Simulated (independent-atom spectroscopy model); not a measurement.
Calculated for a thin film: kinematic factor at the mean atomic weight, Rutherford cross section in the laboratory frame with L'Ecuyer screening, area = atoms × cross section. Energy loss, isotope splitting and nuclear resonances are left out, resolution is ideal, and atoms about as light as the ion give no peak. Conditions: 3 MeV ⁷Li ions, scattering angle 170°.

Q: Every element of the compound shows at least one peak. Which elements are present, and in what ratio?

```tsv
energy (keV)	relative intensity
1460	3.7
1750	30.6
2106	100.0
```

In this model the signal per atom, relative to the largest, is 0.298 for the peak at 1460, 0.489 for the peak at 1750, 1.00 for the peak at 2106.

A: KCr₅Se₈. Assignments: 1460 K, 1750 Cr, 2106 Se. Intensity over signal per atom gives K 3.7/0.298 ≈ 12, Cr 30.6/0.489 ≈ 62, Se 100.0/1.00 ≈ 100, in the ratio 1 : 5 : 8.
